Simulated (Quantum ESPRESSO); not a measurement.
Electric field gradients in CO2 (changed cell)

```
CELL_PARAMETERS angstrom
      4.73670     0.00000     0.00000
      0.00000     6.25238     0.00000
      0.00000     0.00000     5.79247
ATOMIC_POSITIONS crystal
  C  0.50000 0.86052 0.75000
  C  0.50000 0.13948 0.25000
  C  0.00000 0.63948 0.25000
  C  0.00000 0.36052 0.75000
  O  0.70741 0.13899 0.14079
  O  0.29259 0.86101 0.85921
  O  0.79259 0.36101 0.64079
  O  0.20741 0.63899 0.35921
  O  0.20741 0.36101 0.85921
  O  0.79259 0.63899 0.14079
  O  0.29259 0.13899 0.35921
  O  0.70741 0.86101 0.64079
```
The cell was made here from a computed Materials Project entry: strained by +2 % along the third axis of the standard frame and by -1 % across it, atoms relaxed (PBE without dispersion, pw.x of a modified build of Quantum ESPRESSO, symmetry kept). The parent is CO2 in Pbcn; whether this form has been observed was not checked. Stability against distortions was not tested.

Convention: |Vzz| is the largest principal value, η_Q = (Vxx − Vyy)/Vzz, |C_Q| = |eQVzz/h|. Cores are frozen. Against all-electron runs on small test molecules, this scheme's |Vzz| missed by +9 % on C, −2 to +6 % on O.

Quadrupole moments taken as inputs (sizes, barn, from the tables of PySCF and pymatgen): ¹⁷O 0.0256.

Q: What do the calculations give at each independent site (field gradients by a PBE PAW density (pw.x of Quantum ESPRESSO, JTH datasets) with the all-electron reconstruction of Petrilli and co-workers, 22.5 Ha, k-mesh 5×4×4 through Γ)?

A: 
| site | site symmetry | Vzz (a.u.) | η_Q | ∣C_Q∣ (MHz) |
|---|---|---|---|---|
| C (atoms 1, 2, 3, 4) | 2 | -0.514 | 0.00 | – |
| O (atoms 5, 6, 7, 8, 9, 10, …) | 1 | 0.720 | 0.02 | 4.33 (¹⁷O) |
